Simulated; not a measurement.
A trial cell of Ag3O, before relaxation:

```xyz
4
Lattice="1.8443 -2.2477 0.0000 1.8443 2.2477 0.0000 0.0000 0.0000 8.7906" Properties=species:S:1:pos:R:3 pbc="T T T"
Ag    1.8443    0.0000    2.3857
Ag    0.0000    0.0000    0.0000
Ag    1.8443    0.0000    6.4048
O     0.0000    0.0000    4.3953
```

Level of theory: DFT PBE, scalar-relativistic, plane waves, PAW. Cutoff 420 eV, Gaussian smearing, Γ-centred meshes. Cell and atoms relax first on a coarse mesh and then on a finer one. In between, the cell is made exact in the group found at 0.06 Å. In metals the finer mesh still leaves noise of several meV/atom or more. The steps can't lower the symmetry of their start.

A guess keeps its type if space group and coordination stay and the shape of the cell changes little (axis ratios within about 15 %, angles within 6°); the volume may change.

Q: Does it keep its structure type, or change into something else?

A: It doesn't keep its type. The symmetry goes from Cmmm (No. 65) to P4/mmm (No. 123). The volume per atom shrinks by 18.0 %, from 18.2 to 14.9 Å³. The shortest distance goes from 2.73 Å (Ag–O) to 2.52 Å (Ag–O). Counting neighbours within 15 % of an atom's shortest distance, the start has Ag 10/12, O 12 and the end Ag 5/12, O 8. In detail, at the end around Ag on a site of symmetry 4mm lie 4 O at 2.52 Å and 9 Ag at 2.81–2.95 Å; Ag on a site of symmetry 4/mmm is surrounded by 12 Ag at 2.91–2.95 Å and 2 O at 3.43 Å; around O lie 8 Ag at 2.52 Å, 4 O at 2.95 Å and 2 Ag at 3.43 Å.

```
CELL_PARAMETERS angstrom
2.95326 0.00000 0.00000
0.00000 2.95326 0.00000
0.00000 0.00000 6.85636
ATOMIC_POSITIONS crystal
Ag 0.50000 0.50000 0.29526
Ag 0.00000 0.00000 0.00000
Ag 0.50000 0.50000 0.70474
O 0.00000 0.00000 0.50000
```

Formation energies are uncorrected and refer to the elements' standard structures at the same level (O₂ as a molecule).

Q: At what energy does it end?

A: +0.09 eV/atom. It can't be a ground state, since the elements alone are lower.

The last run used a 16×16×8 mesh (in the run's order of axes) for its 4-atom cell and Gaussian smearing of 0.10 eV. An odd number of electrons in the primitive cell allows no gap without spin; a larger cell or a magnetic state could open one. Symmetry constrained the relaxation, so the result can be a saddle point.

In counts of neighbours, a slash parts the counts of unlike sites.

Wall-clock times with 4 atoms in the input, where recorded: PBE single point (3 runs), 3.2 to 18 s each; PBE cell relaxation (3 runs), 6.7 to 91 s each. They ran on one thread of Arm Neoverse V2. Launch command: `dft run input.yaml --threads 1 --pin off --max-ram 2560MiB --backend cpu --events-out ev --progress --plain --runs-dir out`. The times give a sense of scale, and aren't a controlled comparison. The hosts were shared with other jobs. The program was a development build.
